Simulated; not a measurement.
A run. Input:

Input:
```yaml
crystal:
  lattice:
    - [5.1613174381, 0.0, 0.0]
    - [0.0, 5.21154899, 0.0]
    - [-0.8982041839, 0.0, 5.2767508264]
  atoms:
    - { symbol: Hf, position: [0.275734641, 0.4571235478, 0.7083594956] }
    - { symbol: Hf, position: [0.724265359, 0.5428764522, 0.2916405044] }
    - { symbol: Hf, position: [0.724265359, 0.9571235478, 0.7916405044] }
    - { symbol: Hf, position: [0.275734641, 0.0428764522, 0.2083594956] }
    - { symbol: O, position: [0.4491699966, 0.74278147, 0.9766497889] }
    - { symbol: O, position: [0.5508300034, 0.25721853, 0.0233502111] }
    - { symbol: O, position: [0.5508300034, 0.24278147, 0.5233502111] }
    - { symbol: O, position: [0.4491699966, 0.75721853, 0.4766497889] }
    - { symbol: O, position: [0.0671109339, 0.3285879138, 0.3484921839] }
    - { symbol: O, position: [0.9328890661, 0.6714120862, 0.6515078161] }
    - { symbol: O, position: [0.9328890661, 0.8285879138, 0.1515078161] }
    - { symbol: O, position: [0.0671109339, 0.1714120862, 0.8484921839] }
kpoints:
  mp_grid: { grid: [6, 6, 5] }
  band_path:
    path:
      - [[0.0, 0.0, 0.0], [0.0, 0.5, 0.0], [0.0, 0.5, 0.5], [0.0, 0.0, 0.5], [0.0, 0.0, 0.0], [-0.5, 0.0, 0.5], [-0.5, 0.5, 0.5], [0.0, 0.5, 0.0], [-0.5, 0.5, 0.0], [-0.5, 0.0, 0.0], [0.0, 0.0, 0.0]]  # Γ-Z-D-B-Γ-A-E-Z-C_2-Y_2-Γ
      - [VBM, CBM]
    npoints: 11
basis: { xc_grid: 2 }
hamiltonian:
  xc: pbe
  pseudopotentials: { kind: paw }
scf:
  n_extra_bands: 24
  convergence: { dr2_threshold: 0.0000000001 }
  occupations: { method: fixed }
checkpoint: { write: static.run }
output:
  forces: true
  stress: true
  eigenvalues: true
  cutoff_correction: 700 eV
  dos:
    e_range: [-15.0, 12.0]
    de: 0.05
    nscf_kmesh: { grid: [8, 8, 8] }
    projected: { site_lists: { cell: [Hf, O] } }
```

Output (shortened):

```
Pseudopotential: Hf, paw, valence charge 26
Pseudopotential: O, paw, valence charge 6
Functional definition: PBE
Crystal: 12 atoms, lattice volume = 141.936 Å³
Basis set: ecut = 420 eV, 2773 PW (Γ), exchange–correlation on 72×72×72 points (8 copies of the dense FFT grid, shifted against one another)
Bands: 100, of which v1, the nominal top of the filled ones, is band 76 counted from 1 (75 counted from 0)
Symmetry: 4 space group operations
Space group: P21/c (ITA 14), of the structure as read, at distance tolerance 5.2e-5 Å
k-points: 64 of 180
SCF iter   1: F=—  HF=-67446.717940 eV  |F-HF|=—  |Δ(HF+E_count)|=         —  Δρ=2.83e-3  dr2=4.60e-3  ethr=1.77e-3  ⟨swp⟩=4.0  Hψ=17432  notcnv=0  defer=1212
preconditioner: auto → Resta (q_TF=auto, 2.760 Å⁻¹)
SCF iter   2: F=—  HF=-67446.719405 eV  |F-HF|=—  |Δ(HF+E_count)|=   1.46e-3  Δρ=1.47e-3  dr2=1.05e-3  ethr=3.02e-6  ⟨swp⟩=2.1  Hψ=11450  notcnv=0  defer=1408
SCF iter   3: F=—  HF=-67446.720163 eV  |F-HF|=—  |Δ(HF+E_count)|=   7.58e-4  Δρ=5.68e-4  dr2=2.53e-4  ethr=6.88e-7  ⟨swp⟩=2.0  Hψ=8965  notcnv=0  defer=1408
SCF iter   4: F=—  HF=-67446.720322 eV  |F-HF|=—  |Δ(HF+E_count)|=   1.59e-4  Δρ=1.05e-4  dr2=1.40e-5  ethr=1.67e-7  ⟨swp⟩=2.0  Hψ=9098  notcnv=0  defer=1232
SCF iter   5: F=—  HF=-67446.720290 eV  |F-HF|=—  |Δ(HF+E_count)|=   3.16e-5  Δρ=5.63e-5  dr2=4.39e-6  ethr=9.20e-9  ⟨swp⟩=2.0  Hψ=9217  notcnv=0  defer=1159
SCF iter   6: F=—  HF=-67446.720293 eV  |F-HF|=—  |Δ(HF+E_count)|=   2.22e-6  Δρ=2.46e-5  dr2=7.50e-7  ethr=2.89e-9  ⟨swp⟩=2.0  Hψ=9081  notcnv=0  defer=1159
SCF iter   7: F=—  HF=-67446.720293 eV  |F-HF|=—  |Δ(HF+E_count)|=   1.09e-7  Δρ=5.87e-6  dr2=4.84e-8  ethr=4.93e-10  ⟨swp⟩=2.0  Hψ=9080  notcnv=0  defer=1159
SCF iter   8: F=—  HF=-67446.720293 eV  |F-HF|=—  |Δ(HF+E_count)|=   4.03e-8  Δρ=4.23e-6  dr2=2.76e-8  ethr=3.18e-11  ⟨swp⟩=2.0  Hψ=10018  notcnv=0  defer=1159
SCF iter  11: F=-67446.720293 eV  HF=-67446.720293 eV  |F-HF|=5.82e-11  |Δ(HF+E_count)|=  2.62e-10  Δρ=1.88e-7  dr2=5.05e-11  ethr=1.00e-12  ⟨swp⟩=11.2  Hψ=31912  notcnv=0
SCF 1 converged in 11 iterations: F = -67446.720293 eV  dr2 = 5.05e-11
NSCF: frozen V_eff on 80 k-points
NSCF: frozen V_eff on 80 k-points
NSCF: frozen V_eff on 80 k-points
NSCF: frozen V_eff on 80 k-points
NSCF: frozen V_eff on 21 k-points
NSCF: frozen V_eff on 16 k-points
NSCF: frozen V_eff on 27 k-points
NSCF: frozen V_eff on 19 k-points
NSCF: frozen V_eff on 12 k-points
NSCF: frozen V_eff on 5 k-points
NSCF: frozen V_eff on 123 k-points
NSCF: frozen V_eff on 170 k-points
SCF converged after 11 iterations
Free energy (F): -67446.720293 eV
Harris-Foulkes:  -67446.720293 eV  (|F-HF|=5.82e-11)
Internal energy: -67446.720293 eV  (E = F + TS)
E sigma→0 (E₀):  -67446.720293 eV
Estimated correction to a cutoff of 700 eV: -0.061477 eV
Fermi energy:    13.691814 eV
--- Per-component energies (eV) ---
  E_band       = -66.233351
  E_kinetic    = 3083.548335
  E_local      = -24892.718685  (includes V_loc(G=0)·N_el)
  E_nonlocal   = -4588.408098
  E_hartree    = 11366.552521
  E_xc         = -1789.849884
  E_vxc        = -1817.414539  (∫ρ·V_xc dr)
  E_paw        = -28972.821271  (= ΣΔE_a)
  E_vpaw       = 5415.635051  (= ΣTr[D̂ρ^β])
  E_aug_tail   = 0.019860  (compensation charges beyond the density's cutoff)
  E_ewald      = -21653.043070
  E_smearing   =  0.000000  (= −TS)
  E_closure    = 0.000000  (closes the sum)
  Σ components = -67446.720293   (vs F -67446.720293, Δ=0.00e0)
  [band-id]    e_kinetic+e_local+e_nonlocal+2·e_hartree+e_vxc+e_vpaw+e_augmentation_tail = -66.233035   (vs E_band -66.233351, Δ=3.17e-4)
--- Forces (eV/Å), atoms counted from 1 ---
  atom   1  Hf     0.00023832    -0.00100920     0.00005362
  atom   2  Hf    -0.00023832     0.00100920    -0.00005362
  atom   3  Hf    -0.00023832    -0.00100920    -0.00005362
  atom   4  Hf     0.00023832     0.00100920     0.00005362
  atom   5  O      0.00035591     0.00169135    -0.00036421
  atom   6  O     -0.00035591    -0.00169135     0.00036421
  atom   7  O     -0.00035591     0.00169135     0.00036421
  atom   8  O      0.00035591    -0.00169135    -0.00036421
  atom   9  O      0.00066197    -0.00066890    -0.00005387
  atom  10  O     -0.00066197     0.00066890     0.00005387
  atom  11  O     -0.00066197    -0.00066890     0.00005387
  atom  12  O      0.00066197     0.00066890    -0.00005387
  max |Σ_I F_I| component: 0.00e0 eV/Å
--- Stress (GPa, compression-positive) ---
       -0.006709       0.000000       0.001085
        0.000000       0.005575       0.000000
        0.001085       0.000000      -0.014805
  P = ⅓ Tr σ = -0.0053 GPa (-0.053 kbar)
--- Band table (eV; the first three rows and the last of 64) ---
  k-point 0: bands = ["-46.7738", "-46.7561", "-46.7536", "-46.7530", "-15.8138", "-15.7883", "-15.7616", "-15.5968", "-15.5298", "-15.4972", "-15.4735", "-15.4391", "-15.4114", "-15.4113", "-15.3605", "-15.3096", "-4.2931", "-3.0000", "-2.8854", "-2.8321", …
  k-point 1: bands = ["-46.7720", "-46.7575", "-46.7536", "-46.7533", "-15.7905", "-15.7521", "-15.7463", "-15.6196", "-15.5566", "-15.4836", "-15.4688", "-15.4608", "-15.4129", "-15.4013", "-15.3660", "-15.3436", "-4.1485", "-2.9617", "-2.9473", "-2.8263", …
  k-point 2: bands = ["-46.7675", "-46.7618", "-46.7536", "-46.7536", "-15.7273", "-15.7084", "-15.6803", "-15.6426", "-15.6283", "-15.5312", "-15.4513", "-15.4490", "-15.4253", "-15.4043", "-15.3897", "-15.3787", "-3.7648", "-3.2849", "-2.8735", "-2.8199", …
  k-point 63: bands = ["-46.7620", "-46.7620", "-46.7563", "-46.7563", "-15.7906", "-15.7906", "-15.7562", "-15.7562", "-15.4821", "-15.4821", "-15.4196", "-15.4196", "-15.4036", "-15.4036", "-15.3528", "-15.3528", "-3.4362", "-3.4362", "-3.1203", "-3.1203", …
```

Cost: roughly 5 core-minutes on shared cores.

Space group P2_1/c. Symmetry was held in the PBE relaxation. No spin polarisation was allowed. Scalar-relativistic: spin–orbit coupling is off unless named, which matters more the heavier the elements.

Potentials: the later of the program's two PAW sets.

The program is a plane-wave DFT code.
